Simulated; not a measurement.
### Question
Each is relaxed and computed with PBEsol in a plane-wave PAW code. Which is the only metal?
A. SiBCN, P3m1 (B on 1b, Si on 1c, C on 1b, N on 1c)
B. SiGe, wurtzite
C. Si3N4, Fd-3m (Si on 16c, Si on 8b, N on 32e)
D. Si2Ni, P-3m1 (Ni on 1a, Si on 2d)

### Answer
D, Si2Ni, P-3m1 (Ni on 1a, Si on 2d). Si2Ni: metal; Si3N4: gap 3.29 eV (indirect); SiBCN: gap 2.40 eV (indirect); SiGe: gap 0.35 eV (indirect). Typed or built starts, not in the databases checked: Si2Ni, P-3m1 (Ni on 1a, Si on 2d); SiBCN, P3m1 (B on 1b, Si on 1c, C on 1b, N on 1c). Not the usual ambient phase: Si2Ni, P-3m1 (Ni on 1a, Si on 2d). Standing as an ambient phase not checked: SiGe, wurtzite. Began spin-polarised and lost the moments: Si2Ni, P-3m1 (Ni on 1a, Si on 2d). All cells were relaxed under the symmetry of their starts (and spin orders); stability against distortions was not tested throughout. Spin–orbit coupling is left out wherever it is not named.

Potentials: the earlier of the program's two PAW sets. The files were generated under PBE; for other functionals the program regenerates the frozen cores, and for LDA and PBEsol the local potential too.
